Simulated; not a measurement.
Starting structure, 1 O3 a cell, upright, over a hollow Mg-Mg-Mg site (Mg, P6_3/mmc (No. 194), (1 0 0) face):

```
Mg O
1.0
     6.29750    0.00000    0.00000
     0.00000    5.05459    0.00000
     0.00000    0.00000   26.61026
Mg O
12 3
Direct
  0.50000 0.75000 0.30064
  0.00000 0.75000 0.30064
  0.75000 0.25000 0.33479
  0.25000 0.25000 0.33479
  0.75000 0.75000 0.40311
  0.25000 0.75000 0.40311
  0.00000 0.25000 0.43445
  0.50000 0.25000 0.43445
  0.00000 0.75000 0.50707
  0.50000 0.75000 0.50707
  0.25000 0.25000 0.53549
  0.75000 0.25000 0.53549
  0.99586 0.07995 0.68985
  0.91216 0.01161 0.64456
  0.00000 0.08333 0.60539
```

The calculation used DFT PBE+D3(BJ), scalar-relativistic, plane waves, PAW. Settings: cutoff 420 eV, Γ-centred mesh 3×4×1 on the computed 15-atom cell, Gaussian smearing of 0.10 eV; no spin polarisation. A dipole correction removes the field between periodic images along c.

Atoms 1, 2, 3, 4, 5, 6 (counted from 1) are held. The cell is fixed. Force threshold 0.04 eV/Å.

Q: Where does it end?

A: The energy falls by 14.224 eV in 57 steps, to:

```
CELL_PARAMETERS angstrom
6.29750 0.00000 0.00000
0.00000 5.05459 0.00000
0.00000 0.00000 26.61026
ATOMIC_POSITIONS crystal
Mg 0.50000 0.75000 0.30064
Mg 0.00000 0.75000 0.30064
Mg 0.75000 0.25000 0.33479
Mg 0.25000 0.25000 0.33479
Mg 0.75000 0.75000 0.40311
Mg 0.25000 0.75000 0.40311
Mg 0.99878 0.23516 0.44647
Mg 0.50043 0.23505 0.44662
Mg 0.74929 0.58995 0.52273
Mg 0.24920 0.59634 0.51614
Mg 0.01382 0.05545 0.56211
Mg 0.48428 0.05651 0.56238
O 0.74900 0.88020 0.56886
O 0.49874 0.36680 0.51896
O 0.99975 0.36639 0.51886
```

The end is the local minimum or symmetric point that this start leads to. Slab atoms move by up to 2.1 Å, so the face has restacked or been rebuilt, and the fall in energy includes that. The slab is only 6.4 Å thick, so the energy isn't converged with thickness.

Spin polarisation was left out, and a magnetic state may lie lower.

Cost: 1 run of about 64 core-minutes, on Arm Neoverse V1 (shared hosts).